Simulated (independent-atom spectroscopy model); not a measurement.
**Angle-resolved photoemission from 2.3 nm AlN on Al₂O₃**

Model calculation of the angle-resolved photoelectron peak ratio of a uniform film on a substrate, with effective attenuation lengths from TPP-2M inelastic mean free paths (nominal band gaps) corrected for elastic scattering by the single-scattering albedo, Dirac-Hartree-Slater cross sections, magic-angle geometry in the dipole approximation. Angles are from the surface normal. Film AlN (3.24 g/cm³) on Al₂O₃ (3.95 g/cm³), photon energy 1486.7 eV, peaks N 1s (film) and O 1s (substrate).

Attenuation lengths: 2.26 nm for the film peak in the film, 2.02 nm for the substrate peak in the film and 2.06 nm in the substrate.

The ratio is R = R∞·[1 − exp(−d/(L_f cos θ))]/exp(−d/(L_s cos θ)), with L_f and L_s the first two lengths and R∞ = 0.4603 the ratio of the bulk signals, which holds the third.

```
emission angle (°)  film/substrate ratio
                 0                 0.918
                10                 0.942
                20                  1.02
                30                  1.18
                40                  1.50
                45                  1.76
                50                  2.15
                55                  2.78
```
